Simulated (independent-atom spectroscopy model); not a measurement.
## X-ray reflectivity of Cu / Pd / Cr / V / SrTiO₃

Model calculation of the specular X-ray reflectivity by Parratt recursion with Névot-Croce roughness and Henke factors; no beam divergence or background; θ is the grazing angle of incidence, not 2θ. Photon energy 8047.8 eV; layers from the top.

```
 layer  density (g/cm³)  thickness (nm)  roughness of its top (nm)
    Cu             8.64            3.38                       0.34
    Pd            10.72            12.8                       0.25
    Cr             7.07            54.6                       0.35
     V              6.1            36.4                       0.49
SrTiO₃             5.12       substrate                       0.66
```

| θ (°) | log₁₀ R |
| --- | --- |
| 0.06 | 0.00 |
| 0.07 | 0.00 |
| 0.08 | -0.01 |
| 0.09 | -0.01 |
| 0.1 | -0.01 |
| 0.11 | -0.01 |
| 0.12 | -0.01 |
| 0.13 | -0.01 |
| 0.14 | -0.01 |
| 0.15 | -0.01 |
| 0.16 | -0.01 |
| 0.17 | -0.01 |
| 0.18 | -0.01 |
| 0.19 | -0.02 |
| 0.2 | -0.02 |
| 0.21 | -0.02 |
| 0.22 | -0.02 |
| 0.23 | -0.02 |
| 0.24 | -0.02 |
| 0.25 | -0.02 |
| 0.26 | -0.03 |
| 0.27 | -0.03 |
| 0.28 | -0.03 |
| 0.29 | -0.03 |
| 0.3 | -0.03 |
| 0.31 | -0.04 |
| 0.32 | -0.04 |
| 0.33 | -0.05 |
| 0.34 | -0.05 |
| 0.35 | -0.06 |
| 0.36 | -0.06 |
| 0.37 | -0.07 |
| 0.38 | -0.08 |
| 0.39 | -0.10 |
| 0.4 | -0.12 |
| 0.41 | -0.14 |
| 0.42 | -0.17 |
| 0.43 | -0.21 |
| 0.44 | -0.27 |
| 0.45 | -0.34 |
| 0.46 | -0.43 |
| 0.47 | -0.55 |
| 0.48 | -0.68 |
| 0.49 | -0.86 |
| 0.5 | -1.08 |
| 0.51 | -1.27 |
| 0.52 | -1.43 |
| 0.53 | -1.56 |
| 0.54 | -1.58 |
| 0.55 | -1.54 |
| 0.56 | -1.48 |
| 0.57 | -1.45 |
| 0.58 | -1.47 |
| 0.59 | -1.49 |
| 0.6 | -1.48 |
| 0.61 | -1.51 |
| 0.62 | -1.60 |
| 0.63 | -1.71 |
| 0.64 | -1.80 |
| 0.65 | -1.91 |

The reflectivity stays below one half from 0.45° on. Away from its ends the grid shows 1 minimum deeper than 0.02 in log₁₀ R, and log₁₀ R is -1.9 at 0.65°.
